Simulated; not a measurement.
The relaxed structure here is a generated cell of YMnO3: the first start was made by a random draw of sites in a space group, and the end was not matched to a known phase here, so it may be hypothetical.

One stationary structure of YMnO₃. These are r2SCAN (plane waves to 500 eV, PAW, scalar-relativistic) values and carry that method's errors.

```
CELL_PARAMETERS angstrom
      4.44870     0.00000     0.00000
     -2.22435     3.85269     0.00000
      0.00000     0.00000     6.68999
ATOMIC_POSITIONS crystal
  Mn 0.00000 0.00000 0.50000
  O  0.50000 0.00000 0.00000
  O  0.00000 0.50000 0.00000
  O  0.50000 0.50000 0.00000
  Y  0.00000 0.00000 0.00000
```

Find the space group and the Wyckoff positions (tolerance 0.01 Å).

Space group P6/mmm (No. 191); a = b = 4.449 Å, c = 6.690 Å, α = β = 90.00°, γ = 120.00°

```tsv
atom	site	symmetry	x	y	z
Mn	1b	6/mmm	0.0000	0.0000	0.5000
O	3f	mmm	0.0000	0.5000	0.0000
Y	1a	6/mmm	0.0000	0.0000	0.0000
```

Give the shortest distances between elements (the closest pairs, up to four, under 3.6 Å).

O–O 2.22 Å; O–Y 2.22 Å; Mn–Y 3.34 Å.

| Item | Result |
|---|---|
| Volume per atom | 22.93 Å³ |
| Band gap | no gap (metallic) |
| Density of states at the Fermi level | about 0.30 states/eV/atom (0.05 eV Fermi–Dirac broadening, 12×12×7 k-mesh) |
| Magnetic moment | net 1.02 μB/atom, ferromagnetic |

Spin state reached: ferromagnetic (net 1.02 μB/atom), from parallel starting moments; other spin orders were not run from this start. r2SCAN tends to overstate moments in metals. The d or f electrons are treated with no Hubbard U. A magnetic insulating state can be missed without it.

The run could not lose the symmetry of its start, so the end can be a saddle point.

All atoms sit on sites fixed by symmetry, so only the cell could relax.
